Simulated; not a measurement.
Input and command of a plane-wave DFT calculation:

```yaml
crystal:
  lattice:
    - [-2.1435732992, 2.1435732992, 6.1799431782]
    - [2.1435732992, -2.1435732992, 6.1799431782]
    - [2.1435732992, 2.1435732992, -6.1799431782]
  atoms:
    - { symbol: Ba, position: [0.0, 0.0, 1.0] }
    - { symbol: B, position: [0.3200812347, 0.3200812347, 1.0] }
    - { symbol: B, position: [0.6799187653, 0.6799187653, 1.0] }
    - { symbol: Rh, position: [0.75, 0.25, 0.5] }
    - { symbol: Rh, position: [0.25, 0.75, 0.5] }
    - { symbol: Ca, position: [0.5, 0.5, 0.0] }
basis:
  ecutwfc: 420
kpoints:
  mp_grid: { grid: [6, 6, 6] }
hamiltonian:
  xc: pbe
  dispersion: d3bj
scf:
  occupations: { method: gaussian, width: 0.1 }
output:
  forces: true
  stress: true
  eigenvalues: true
relax:
  adjacent_minimum: "off"
  f_tol: 0.0325
  max_steps: 70
  cell: { stress_tol: 0.24 }
```

```bash
dft run input.yaml --threads 2 --pin off --max-ram 5120MiB --backend cpu --events-out ev --progress --plain --runs-dir out
```

Processor: Arm Neoverse V1, 2 threads, on a host shared with other jobs.

Task: Estimate time, memory and problem size.

Result: About 35 s on 2 threads of Arm Neoverse V1, with other jobs on the host, peak memory 0.47 GiB. It solves 36 bands at 30 k points (the mesh reduced by the symmetry that the task leaves, which can be less than the crystal's) with about 1971 plane waves (on the last cell), in 54 SCF iterations over 8 ionic steps.
